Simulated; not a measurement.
LaB6 in space group Pm-3m (No. 221; La on 1a, B on 6f) at seven volumes, plane-wave PAW PBEsol, atoms relaxed at each in a fixed cubic cell. One row is withheld.

```tsv
V (Å³/atom)	P (GPa)
9.156	20.23
9.458	?
9.760	5.81
10.061	0.00
10.363	-5.04
10.665	-9.42
10.967	-13.22
```

**Question.** Fit the shown pressures and predict the withheld one.

**Answer.** Third-order Birch–Murnaghan: P = (3/2)B₀(x^(7/2) − x^(5/2))[1 + (3/4)(B′ − 4)(x − 1)] with x = (V₀/V)^(2/3). Least squares on the six rows gives V₀ = 10.061 Å³/atom, B₀ = 180.1 GPa, B′ = 3.72. At V = 9.458, x = 1.0421 and P = 12.49 GPa. The run itself gave 12.50 GPa.

The cell was relaxed with PBEsol under the symmetry of its start. Scalar-relativistic: spin–orbit coupling is off unless named, which matters more the heavier the elements.

Potentials: the earlier of the program's two PAW sets. The files were generated under PBE; for other functionals the program regenerates the frozen cores, and for LDA and PBEsol the local potential too.
